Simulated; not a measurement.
## Si$_{2}$Mo: stiffness from a series of strains

```xyz
3
Lattice="-1.6000 1.6000 3.9305 1.6000 -1.6000 3.9305 1.6000 1.6000 -3.9305" Properties=species:S:1:pos:R:3 pbc="T T T"
Si    0.0000    0.0000    2.6177
Si    0.0000    0.0000    5.2433
Mo    0.0000    0.0000    0.0000
```

Atoms are numbered in the order listed.

The geometry is COD entry 1010282, unchecked; take it as a test cell. It is an old determination, and later ones may differ.

The calculation used DFT, PBEsol, all-electron LAPW, scalar-relativistic.

Settings: a Γ-centred 12×12×16 k mesh, Fermi–Dirac smearing of 0.03 eV, basis error target 1 meV/atom, no spin polarisation; this mesh doesn't keep the crystal's whole symmetry, which leaves small spurious terms.

The strain is applied along the Cartesian axes of the cell as listed (the other components stay zero). Fractional coordinates are held (clamped ions).

σ is the change of stress from the unstrained cell, whose pressure is -2.71 GPa (positive in compression); in σ tension is positive, so slopes are stress–strain coefficients at that pressure. In a metal the k mesh adds noise.

Only quantities that a quadratic follows smoothly over the whole series are listed; rougher ones are left out.

```
εxx = εyy  σzz (GPa)  σxx (GPa)
  -0.0300      -6.62     -17.91
  -0.0100      -1.92      -5.40
   0.0000       0.00       0.00
   0.0100       1.68       4.88
   0.0200       3.14       9.27
   0.0300       4.41      13.21
```

Question: Fit the series and read off the stiffness at zero strain.

Answer: Least-squares fits y = p0 + p1 x + p2 x² to the rows give σzz (GPa): p1 = 183, p2 = -1200; σxx (GPa): p1 = 518, p2 = -2600. So C13 + C23 = 183 GPa and C11 + C12 = 518 GPa, for these axes.

Question: One run, at εxx = εyy = -0.0200, is withheld. Predict its row.

Answer: The fits give -4.16, -11.41; the run gave -4.12, -11.35.

Cost: 7 timed runs behind this (inputs of 3 atoms) took 1.8 to 2.9 min of wall time each (median 2.6 min), on one thread of Arm Neoverse V2 or Intel Xeon 6975P-C (Granite Rapids). Launch command: `dft run input.yaml --threads 1 --pin off --max-ram 6144MiB --backend cpu --events-out ev --progress --plain --runs-dir out`. The hosts were shared with other jobs. The program was a development build.
